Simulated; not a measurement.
The cell whose phonons are given is a generated cell of WC: the first start was made by placing the elements on the sites of a structure type, and the end was not matched to a known phase here, so it may be hypothetical. Known forms of WC include space group No. 187.

Phonons of a relaxed structure of WC by density-functional perturbation theory (low response-accuracy setting, no LO–TO term) at Γ and zone-boundary points with q components 0 or ½ of the primitive reciprocal vectors. Computed with PBEsol (plane waves to 420 eV, PAW, scalar-relativistic). Γ-centred k-mesh 16×16×12, Fermi–Dirac smearing 0.05 eV. The values are rounded to 5 cm⁻¹; in metals and narrow-gap cells they move by 10 % and more with mesh and smearing.

```xyz
4
Lattice="3.0415 0.0000 0.0000 0.0000 3.0415 0.0000 0.0000 0.0000 4.4407" Properties=species:S:1:pos:R:3 pbc="T T T"
C      1.5208     0.0000     3.4417
C      0.0000     1.5208     0.9990
W      1.5208     0.0000     1.2366
W      0.0000     1.5208     3.2042
```

Space group P4/nmm (No. 129).

```csv
q,wavenumbers (cm⁻¹; i marks imaginary)
Γ,"0 (×3), 65 (×2), 170, 340, 485 (×2), 535 (×3)"
"X (½, 0, 0)","60 (×2), 105 (×2), 130 (×2), 455 (×2), 635 (×2), 695 (×2)"
"M (½, ½, 0)","50 (×2), 105 (×2), 120 (×2), 490 (×2), 610 (×2), 625 (×2)"
"Z (0, 0, ½)","70 (×2), 75 (×2), 85, 160, 475 (×2), 540 (×2), 575, 640"
```

No instability shows at these points (nothing beyond 15i cm⁻¹, the threshold used here). Other wavevectors were not sampled, so this does not prove stability.

No spin polarisation in the result.
